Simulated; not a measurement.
RuCl3:
```
RuCl3
1.0
    5.93610     0.00000     0.00000
   -2.96805     5.14081     0.00000
    0.00000     0.00000    32.00000
Ru Cl
2 6
Direct
  0.33333   0.66667   0.50000
  0.66667   0.33333   0.50000
  0.65587   0.65587   0.54195
  0.34413   0.34413   0.45805
  0.65587   0.00000   0.45805
  0.00000   0.34413   0.54195
  0.00000   0.65587   0.45805
  0.34413   0.00000   0.54195
```
The run is spin-polarised.
The layer is periodic in x and y and isolated along z.

Relaxed with r²SCAN+D4.

**Question.** All from the unnamed program at the r²SCAN+D4 level (PAW), unless another level is named. Give the magnetic order.

**Answer.** ferromagnetic, the lower of the two orders tried in this cell.

**Question.** And the net moment?

**Answer.** 0.25 μB per atom.

Space group P-31m (honeycomb of octahedra). The layer was cut from a bulk entry of the Materials Project (measured or hypothetical); whether that bulk phase is the ambient one, and whether the layer has been isolated, was not checked. The r²SCAN+D4 relaxation kept the symmetry of its start; whether a distortion lowers the energy is not shown. Spin order of the final state: ferromagnetic, chosen from 2 collinear starts compared on coarse meshes (ties went to the first, and starts can fall back to one state), not a proven ground state. Other orbital occupations within this spin state were not tried. The two starts had the neighbouring Ru moments parallel and antiparallel. The zigzag antiferromagnetic order known from bulk α-RuCl3 needs a larger cell and was not tried. Neither a Hubbard U nor spin–orbit coupling is applied, and both matter in this compound.

Potentials: the later of the program's two PAW sets.
